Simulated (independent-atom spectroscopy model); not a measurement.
Calculated by the mixture rule from the Elam, Ravel and Sieber tables (narrow beam). Densities come from database cells, mostly DFT-relaxed, and some compounds are hypothetical. Photon energy 356 keV.

Question: Order these materials by μ/ρ (cm²/g), smallest first.
A. Sm₃Rh₂ (9.06 g/cm³)
B. HoHg₃ (13.734 g/cm³)
C. K₂SmPCO₇ (2.996 g/cm³)
D. Na₂TiS₂O (2.284 g/cm³)

Answer: D (0.09848), C (0.1287), A (0.1576), B (0.2573).
